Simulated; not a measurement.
A generated cell, not matched to a known phase here, of Fe3Ge: Pm-3m (No. 221), cP4, Cu3Au type; a = b = c = 3.663 Å, α = β = γ = 90.00°; Fe 3c (0.000, 0.500, 0.500); Ge 1a (0.000, 0.000, 0.000). Method: r2SCAN (plane waves to 500 eV, PAW, scalar-relativistic). Element references, the lowest calculated here: Fe (Im-3m, ferromagnetic), Ge (Fd-3m).

Total energies (eV/atom, σ → 0; comparable only within this code, potentials and settings):

| phase | E (eV/atom) |
|---|---|
| Fe3Ge (Pm-3m) | -4440.221 |
| Fe (Im-3m) | -4485.892 |
| Ge (Fd-3m) | -4302.906 |

Task: What is the formation energy of this Pm-3m form of Fe3Ge from the elements?

Result: E_f = -4440.221 − [3 × (-4485.892) + 1 × (-4302.906)] / 4 = -0.08 eV/atom (-0.3 eV per formula unit).

A lower structure of this composition may exist.

Static energies, no anion corrections, no zero-point energy. Values are rounded to 0.01 eV/atom. Not shown to be the ambient phase of their composition (a lower form may be missing, and a cell relaxed within its start's symmetry can be a saddle point): Fe3Ge (Pm-3m). Spin state reached: ferromagnetic (net 1.94 μB/atom); other spin orders were not run from this start. r2SCAN tends to overstate moments in metals.
